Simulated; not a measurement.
LuAl₂Ge₂, vacancy hop by nudged elastic band

Input:

```yaml
crystal:
  lattice:
    - [8.3007091, 1.79e-06, 0.0]
    - [-4.150352, 7.18862642, 0.0]
    - [0.0, 0.0, 6.599659]
  atoms:
    - { symbol: Al, position: [0.16871238, 0.33592405, 0.64007823] }
    - { symbol: Al, position: [0.33464381, 0.17000264, 0.35838561] }
    - { symbol: Ge, position: [0.16600025, 0.33475327, 0.25454673] }
    - { symbol: Ge, position: [0.33565638, 0.16794247, 0.7503008] }
    - { symbol: Al, position: [0.17183426, 0.83595012, 0.64217874] }
    - { symbol: Al, position: [0.32827482, 0.65839018, 0.3647536] }
    - { symbol: Lu, position: [0.00256574, 0.50121353, -0.00408917] }
    - { symbol: Ge, position: [0.16280181, 0.83284343, 0.25296199] }
    - { symbol: Ge, position: [0.33040379, 0.66779026, 0.75421911] }
    - { symbol: Al, position: [0.67059071, 0.33490936, 0.64267112] }
    - { symbol: Al, position: [0.83808258, 0.16905544, 0.35446019] }
    - { symbol: Lu, position: [0.4985691, -0.00377497, 0.00234675] }
    - { symbol: Ge, position: [0.66629759, 0.33024404, 0.25070057] }
    - { symbol: Ge, position: [0.83592653, 0.16881213, 0.75180868] }
    - { symbol: Al, position: [0.66570261, 0.83624896, 0.64761679] }
    - { symbol: Al, position: [0.83536723, 0.66827963, 0.36085883] }
    - { symbol: Lu, position: [0.49972215, 0.50058028, 0.00123024] }
    - { symbol: Ge, position: [0.67041363, 0.83362517, 0.25489179] }
    - { symbol: Ge, position: [0.83534613, 0.66284147, 0.75217006] }
kpoints:
  mp_grid: { grid: [2, 2, 2] }
magnetization:
  spin_polarized: false
scf:
  occupations: { method: cold, width: 0.15 }
hamiltonian:
  pseudopotentials: { kind: paw }
  xc: pbe
basis:
  ecutwfc: 420
neb:
  images: 3
  relax_end_points: true
  climbing: true
  f_tol: 0.05
  max_iterations: 40
  order_check: false
  final_atoms:
    - { symbol: Al, position: [0.16871238, 0.33592405, 0.64007823] }
    - { symbol: Al, position: [0.33464381, 0.17000264, 0.35838561] }
    - { symbol: Ge, position: [0.16600025, 0.33475327, 0.25454673] }
    - { symbol: Ge, position: [0.33565638, 0.16794247, 0.7503008] }
    - { symbol: Al, position: [0.17183426, 0.83595012, 0.64217874] }
    - { symbol: Al, position: [0.32827482, 0.65839018, 0.3647536] }
    - { symbol: Lu, position: [0.00256574, 0.50121353, -0.00408917] }
    - { symbol: Ge, position: [0.16280181, 0.83284343, 0.25296199] }
    - { symbol: Ge, position: [0.33040379, 0.66779026, 0.75421911] }
    - { symbol: Al, position: [0.67059071, 0.33490936, 0.64267112] }
    - { symbol: Al, position: [0.83808258, 0.16905544, 0.35446019] }
    - { symbol: Lu, position: [0.99734334, 0.00258455, 0.00185445] }
    - { symbol: Ge, position: [0.66629759, 0.33024404, 0.25070057] }
    - { symbol: Ge, position: [0.83592653, 0.16881213, 0.75180868] }
    - { symbol: Al, position: [0.66570261, 0.83624896, 0.64761679] }
    - { symbol: Al, position: [0.83536723, 0.66827963, 0.36085883] }
    - { symbol: Lu, position: [0.49972215, 0.50058028, 0.00123024] }
    - { symbol: Ge, position: [0.67041363, 0.83362517, 0.25489179] }
    - { symbol: Ge, position: [0.83534613, 0.66284147, 0.75217006] }
```

The command:

```bash
dft run input.yaml --threads 4 --pin off --max-ram 8192MiB --backend cpu --events-out ev --progress --plain --runs-dir out
```

Origin of the cell: a database entry, scaled a little.

The cell is 2×2×1 cells of LuAl2Ge2 with one Lu taken out; atom 12 (Lu) hops into the empty site, 4.11 Å away before the end points are relaxed. All atoms were shaken by about 0.02 Å first.

Output (shortened):

```
SCF iter   1: F=—  HF=-82861.812431 eV  Δρ=1.66e-3  dr2=2.83e-2
SCF iter   2: F=—  HF=-82861.808312 eV  S|Δr|=    0.00e0  Δρ=8.37e-4  dr2=5.96e-3
SCF iter   3: F=—  HF=-82861.807509 eV  S|Δr|=    0.00e0  Δρ=4.19e-4  dr2=1.45e-3
[… 3 lines left out …]
SCF iter   7: F=—  HF=-82861.806782 eV  S|Δr|=    0.00e0  Δρ=1.31e-5  dr2=1.20e-6
SCF iter   8: F=—  HF=-82861.806782 eV  S|Δr|=    0.00e0  Δρ=4.80e-6  dr2=1.23e-7
SCF iter   9: F=-82861.806782 eV  HF=-82861.806782 eV  S|Δr|=    0.00e0  Δρ=2.39e-6  dr2=2.55e-8
NEB iter   1: max|band force component| = 1.297e1 eV/Å  barrier→ = 11.1780 eV  barrier← = 11.1780 eV  Δτ_max = 0.2000 Å  (54 SCF iters)
NEB iter   2: max|band force component| = 5.908e0 eV/Å  barrier→ = 6.2762 eV  barrier← = 6.2762 eV  Δτ_max = 0.1910 Å  (31 SCF iters)
NEB iter   3: max|band force component| = 1.884e0 eV/Å  barrier→ = 4.4045 eV  barrier← = 4.4045 eV  Δτ_max = 0.1974 Å  (30 SCF iters)
NEB iter   4: max|band force component| = 7.520e-1 eV/Å  barrier→ = 3.9036 eV  barrier← = 3.9036 eV  Δτ_max = 0.1427 Å  (29 SCF iters)
NEB iter   5: max|band force component| = 5.773e-1 eV/Å  barrier→ = 3.7993 eV  barrier← = 3.7993 eV  Δτ_max = 0.0438 Å  (28 SCF iters)
NEB iter   6: max|band force component| = 1.189e-1 eV/Å  barrier→ = 3.7723 eV  barrier← = 3.7723 eV  CI = image 2  Δτ_max = 0.0146 Å  (25 SCF iters)
NEB iter   7: max|band force component| = 2.817e-2 eV/Å  barrier→ = 3.7683 eV  barrier← = 3.7683 eV  CI = image 2  Δτ_max = 0.0000 Å  (22 SCF iters)
--- NEB band (5 images, 7 band iterations, 219 SCF iterations, 58 more in tests of the images' electronic states and relaxations of end points) ---
  forward barrier  = 3.768280 eV
  backward barrier = 3.768278 eV
  lagrangian_above_aufbau_ev (what the smearing adds, to first order; not taken off the barriers): saddle image -0.002469 eV, end points -0.020820 and -0.020858 eV
  climbing image's point = of an order that was not read
  energies are F+E_penalty+E_count in eV, relative to image 0
  image     s (Å)  Δ vs image 0  max|band force component| (eV/Å)
      0    0.0000      0.000000                                 —
      1    1.2010      1.751001                          1.160e-2
  *   2    2.4019      3.768280                          2.817e-2
      3    3.6029      1.750991                          1.150e-2
      4    4.8039      0.000002                                 —
```

The converged band:

```
image  path over all atoms (Å)  ΔF (eV)  Lu x     y  z (Å)
    0                     0.00    0.000  4.16  0.00   0.01
    1                     1.20    1.751  5.08  0.00   0.01
    2                     2.40    3.768  6.23  0.00   0.01
    3                     3.60    1.751  7.38  0.00   0.01
    4                     4.80    0.000  8.30  0.00   0.01
```

Highest image (2), forces in eV/Å:

```xyz
19
Lattice="8.301 0.000 0.000 -4.150 7.189 0.000 0.000 0.000 6.600" Properties=species:S:1:pos:R:3:forces:R:3 pbc="T T T" image=2
Al    0.187    2.563    4.154   -0.007   -0.013   -0.014
Al    2.080    1.199    2.404    0.000   -0.008   -0.013
Ge   -0.025    2.219    1.420   -0.001    0.004    0.006
Ge    2.080    1.157    5.055    0.000    0.007    0.016
Al   -2.070    5.996    4.218    0.000    0.008    0.013
Al   -0.177    4.632    2.467    0.007    0.013    0.014
Lu   -2.070    3.705    0.049    0.000    0.012    0.028
Ge   -2.070    6.039    1.566    0.000   -0.007   -0.015
Ge    0.035    4.976    5.201    0.001   -0.004   -0.006
Al    3.974    2.563    4.154    0.007   -0.013   -0.014
Al    6.231    1.154    2.437    0.000   -0.010    0.023
Lu    6.231    0.003    0.012    0.000   -0.001    0.000
Ge    4.185    2.219    1.420    0.001    0.004    0.006
Ge    6.231    1.737    4.686    0.000    0.001   -0.016
Al    2.080    6.043    4.185    0.000    0.011   -0.024
Al    4.337    4.632    2.467   -0.007    0.013    0.014
Lu    2.080    3.491   -0.027    0.000   -0.012   -0.028
Ge    2.080    5.457    1.937    0.000   -0.002    0.016
Ge    4.126    4.976    5.201   -0.001   -0.004   -0.006
```

Barrier of this path: 3.77 eV forwards, 3.77 eV backwards, after 7 band iterations.

Caveats: no moments, though an odd count or open d shells may carry them; no spin-orbit coupling, though heavy elements are present; the k mesh is coarse if the cell is a metal; a small cell with a neutral vacancy and no spin, whose shape can make like sites unlike; the cell is held at a rescaled volume, and strain moves barriers; the hop was drawn among near neighbours and need not be the easiest path; few images and a loose tolerance, and neither the top nor the ends were tested for their order.

It ran for 4.2 min on 4 threads of Intel(R) Xeon(R) Platinum 8488C (Sapphire Rapids), with other jobs on the host, peak memory 2.3 GiB, from the program's own first density.
